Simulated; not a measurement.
Si:
```cif
data_Si8
_chemical_formula_sum 'Si8'
_space_group_name_H-M_alt 'P 1'
_space_group_IT_number 1
_cell_length_a 3.83340
_cell_length_b 3.83340
_cell_length_c 12.58933
_cell_angle_alpha 90.000
_cell_angle_beta 90.000
_cell_angle_gamma 120.000
loop_
_space_group_symop_operation_xyz
  'x, y, z'
loop_
_atom_site_label
_atom_site_type_symbol
_atom_site_fract_x
_atom_site_fract_y
_atom_site_fract_z
_atom_site_occupancy
Si1 Si 0.66667 0.33333 0.65590 1
Si2 Si 0.66667 0.33333 0.84410 1
Si3 Si 0.00000 0.00000 0.90674 1
Si4 Si 0.00000 0.00000 0.09326 1
Si5 Si 0.33333 0.66667 0.15590 1
Si6 Si 0.33333 0.66667 0.34410 1
Si7 Si 0.00000 0.00000 0.40674 1
Si8 Si 0.00000 0.00000 0.59326 1
```

Relaxed with PBEsol.

**Question.** Give the optical modes at the zone centre with their infrared activity from DFPT, PBEsol (plane waves, PAW).

**Answer.** Transverse frequencies, without the LO–TO term; a row sums one degenerate level.

```tsv
ω (cm⁻¹)	degeneracy	IR ((D/Å)²/amu)	activity	symmetry
84	2	0.00	IR-inactive	E2u
92	2	0.00	IR-inactive	E2g
98	2	0.00	IR-inactive	E1g
228	1	0.00	IR-inactive	B1g
232	1	0.00	IR-inactive	B2u
367	1	0.00	IR-inactive	A2u
410	1	0.00	IR-inactive	A1g
472	1	0.00	IR-inactive	B2u
482	1	0.00	IR-inactive	B1g
488	2	0.01	IR	E1u
492	2	0.00	IR-inactive	E2u
493	2	0.00	IR-inactive	E2g
506	1	0.00	IR-inactive	A1g
506	2	0.00	IR-inactive	E1g
```

Space group P6_3/mmc. The start of the workflow was typed in or built on a structure type; the Crystallography Open Database copy checked does not list it. It is not the phase usual at ambient conditions (space group No. 227). The cell was relaxed with PBEsol under the symmetry of its start; phonons on a q-mesh show no instability.

Potentials: the later of the program's two PAW sets.
